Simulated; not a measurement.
NaHF₂ in space group R-3m (No. 166; Na on 3a, H on 3b, F on 6c) at seven volumes, r²SCAN+D4 in a plane-wave PAW code, shape and atoms relaxed at each. One row is withheld.

```json
[
 {"V (Å³/atom)": "10.500", "P (GPa)": "?", "gap on the k-mesh (eV)": "?"},
 {"V (Å³/atom)": "10.846", "P (GPa)": "2.50", "gap on the k-mesh (eV)": "8.07"},
 {"V (Å³/atom)": "11.192", "P (GPa)": "1.13", "gap on the k-mesh (eV)": "7.95"},
 {"V (Å³/atom)": "11.539", "P (GPa)": "-0.01", "gap on the k-mesh (eV)": "7.84"},
 {"V (Å³/atom)": "11.885", "P (GPa)": "-0.99", "gap on the k-mesh (eV)": "7.74"},
 {"V (Å³/atom)": "12.231", "P (GPa)": "-1.81", "gap on the k-mesh (eV)": "7.64"},
 {"V (Å³/atom)": "12.577", "P (GPa)": "-2.49", "gap on the k-mesh (eV)": "7.54"}
]
```

Q: Fit the shown pressures and predict the withheld one.

A: Third-order Birch–Murnaghan: P = (3/2)B₀(x^(7/2) − x^(5/2))[1 + (3/4)(B′ − 4)(x − 1)] with x = (V₀/V)^(2/3). Least squares on the six rows gives V₀ = 11.533 Å³/atom, B₀ = 35.23 GPa, B′ = 4.69. At V = 10.500, x = 1.0646 and P = 4.12 GPa. The run itself gave 4.09 GPa.

Q: Do the same for the gap.

A: A parabola in y = ln(V/V₀) gives E_g = 7.84 + (-3.6)y + (1)y² eV; at y = -0.0938 that is 8.19 eV. The run gave 8.19 eV.

The workflow started from a Materials Project entry (that database holds measured and hypothetical structures alike); the Crystallography Open Database files this formula in space group No. 166, but the cells were not matched. Its standing as an ambient phase is unchecked. The r²SCAN+D4 relaxation kept the symmetry of its start; whether a distortion lowers the energy is not shown.

Potentials: the later of the program's two PAW sets.
